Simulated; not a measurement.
HfSiO₄:
```yaml
crystal:
  lattice:
    - [-3.29168, 3.29168, 2.98348]
    - [3.29168, -3.29168, 2.98348]
    - [3.29168, 3.29168, -2.98348]
  atoms:
    - { symbol: Hf, position: [0.00000, 0.00000, 0.00000] }
    - { symbol: Hf, position: [0.75000, 0.25000, 0.50000] }
    - { symbol: Si, position: [0.25000, 0.75000, 0.50000] }
    - { symbol: Si, position: [0.50000, 0.50000, 0.00000] }
    - { symbol: O, position: [0.13331, 0.31810, 0.81522] }
    - { symbol: O, position: [0.06810, 0.75288, 0.68478] }
    - { symbol: O, position: [0.50288, 0.31810, 0.18478] }
    - { symbol: O, position: [0.06810, 0.38331, 0.31522] }
    - { symbol: O, position: [0.61669, 0.93190, 0.68478] }
    - { symbol: O, position: [0.68190, 0.86669, 0.18478] }
    - { symbol: O, position: [0.24712, 0.93190, 0.31522] }
    - { symbol: O, position: [0.68190, 0.49712, 0.81522] }
```

Tensor components refer to the Cartesian frame of this cell.

**Question.** Give the high-frequency dielectric tensor and the Born effective charge tensors of the independent atoms from DFPT, DFT-PBEsol with PAW potentials.

**Answer.** 
ε∞:
```
3.92  0.00  0.00
0.00  3.92  0.00
0.00  0.00  4.16
```
Z* of atom 1 (Hf), rows: field, columns: displacement, in e:
```
5.29  0.00  0.00
0.00  5.29  0.00
0.00  0.00  4.63
```
Z* of atom 3 (Si), rows: field, columns: displacement, in e:
```
3.17  0.00  0.00
0.00  3.17  0.00
0.00  0.00  4.33
```
Z* of atom 5 (O), rows: field, columns: displacement, in e:
```
-1.14   0.00   0.00
 0.00  -3.09  -0.34
 0.00  -0.18  -2.24
```

Space group I4_1/amd. The PBEsol relaxation kept the symmetry of its start. The run is not spin-polarised. Scalar-relativistic: spin–orbit coupling is off unless named, which matters more the heavier the elements.

Potentials: the earlier of the program's two PAW sets. The files were generated under PBE; for other functionals the program regenerates the frozen cores, and for LDA and PBEsol the local potential too.
